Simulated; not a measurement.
One stationary structure of Zr. Space group P6₃/mmc (No. 194), hcp (Mg type). All values below come from r2SCAN (plane waves to 500 eV, PAW, scalar-relativistic).

```cif
data_Zr2
_chemical_formula_sum 'Zr2'
_space_group_name_H-M_alt 'P63/mmc'
_space_group_IT_number 194
_space_group_name_Hall '-P 6c 2c'
_cell_length_a 3.24616
_cell_length_b 3.24616
_cell_length_c 5.15110
_cell_angle_alpha 90.000
_cell_angle_beta 90.000
_cell_angle_gamma 120.000
loop_
_atom_site_label
_atom_site_type_symbol
_atom_site_symmetry_multiplicity
_atom_site_Wyckoff_symbol
_atom_site_fract_x
_atom_site_fract_y
_atom_site_fract_z
_atom_site_occupancy
Zr1 Zr 2 d 0.66667 0.33333 0.25000 1
```

```yaml
volume_per_atom: 23.50 Å³
band_gap: no gap (metallic)
Density of states at the Fermi level: about 0.74 states/eV/atom (0.05 eV Fermi–Dirac broadening, 16×16×9 k-mesh)
shortest_distances: Zr–Zr 3.19 Å
k-mesh: 16×16×9
```

No spin polarisation in the result.

The run could not lose the symmetry of its start.

It was reached from a disturbed copy of a I4/mmm (No. 139) cell (AFLOW prototype A_tI2_139_a (A_a)), against which it lies -0.09 eV/atom.
